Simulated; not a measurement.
Li:
Space group R-3m, hexagonal axes (No. 166); a = 3.0948 Å, b = 3.0948 Å, c = 22.7580 Å, α = 90.00°, β = 90.00°, γ = 120.00°

```json
[
 {"atom": "Li", "site": "6c", "symmetry": "3m", "x": "0.0000", "y": "0.0000", "z": "0.2222"},
 {"atom": "Li", "site": "3a", "symmetry": "-3m", "x": "0.0000", "y": "0.0000", "z": "0.0000"}
]
```
(The calculation used a cell of 3 atoms; values per cell refer to that cell.)

Relaxed with r²SCAN.

Q: Decompose the optical modes at the zone centre into irreducible representations, and say which are infrared and Raman allowed.

A: Point group -3m: Γ_opt = A1g + A2u + Eg + Eu. Infrared: A2u, Eu. Raman: A1g, Eg.

Q: Assign frequencies (DFPT, r²SCAN (plane waves, PAW)).

A: Eg 104, Eu 107, A1g 283, A2u 283 cm⁻¹.

The workflow started from a Materials Project entry (that database holds measured and hypothetical structures alike); the Crystallography Open Database files this formula in space group No. 166, but the cells were not matched. It is not the phase usual at ambient conditions (space group No. 229). The r²SCAN relaxation kept the symmetry of its start; its stability against distortions is not shown here. As this level gives no gap, phonon frequencies hold no LO–TO term and depend on the k-mesh and smearing (Fermi–Dirac, 0.1 eV here). Axis ratios of metals converge slowly with the k-mesh, so a and c are less sure than the volume.

Potentials: the earlier of the program's two PAW sets.
